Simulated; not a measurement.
An input:

Input:
```yaml
crystal:
  lattice:
    - [0.0, 3.8374999901, 3.8374999901]
    - [3.8374999901, 0.0, 3.8374999901]
    - [3.8374999901, 3.8374999901, 0.0]
  atoms:
    - { symbol: Ba, position: [0.0, 0.0, 0.0] }
    - { symbol: Ba, position: [0.25, 0.25, 0.25] }
kpoints:
  mp_grid: { grid: [9, 9, 9] }
  band_path:
    path:
      - [[0.0, 0.0, 0.0], [0.5, 0.0, 0.5], [0.625, 0.25, 0.625]]  # Γ-X-U
      - [[0.375, 0.375, 0.75], [0.0, 0.0, 0.0], [0.5, 0.5, 0.5], [0.5, 0.25, 0.75], [0.5, 0.0, 0.5]]  # K-Γ-L-W-X
    npoints: 18
basis: { xc_grid: 2 }
hamiltonian:
  xc: pbe
  pseudopotentials: { kind: paw }
scf:
  n_extra_bands: 8
  convergence: { dr2_threshold: 0.0000000001 }
  occupations: { method: gaussian, width: 0.1 }
checkpoint: { write: metal.run }
output:
  forces: true
  stress: true
  eigenvalues: true
  cutoff_correction: 700 eV
  dos:
    e_range: [-15.0, 12.0]
    de: 0.05
    nscf_kmesh: { grid: [14, 14, 14] }
    projected: { site_lists: { cell: [Ba] } }
```

Task: How many symmetry operations and irreducible k-points will the run report?

Result: 48 operations, 35 of 729 k-points.

Task: With a cutoff of 420 eV, how many plane waves at Γ?

Result: 2229.

It took roughly 26 core-seconds on shared server cores.

Space group Fd-3m (diamond). The start of the workflow was typed in or built on a structure type; neither database checked (COD, Materials Project) lists it. It is not the phase usual at ambient conditions (space group No. 229). The cell was relaxed with PBE under the symmetry of its start; its stability against distortions is not shown here. The volume moved by -44 % from the start of the relaxation. Spin–orbit coupling is left out wherever it is not named.

Potentials: the later of the program's two PAW sets.

The program is a plane-wave DFT code.
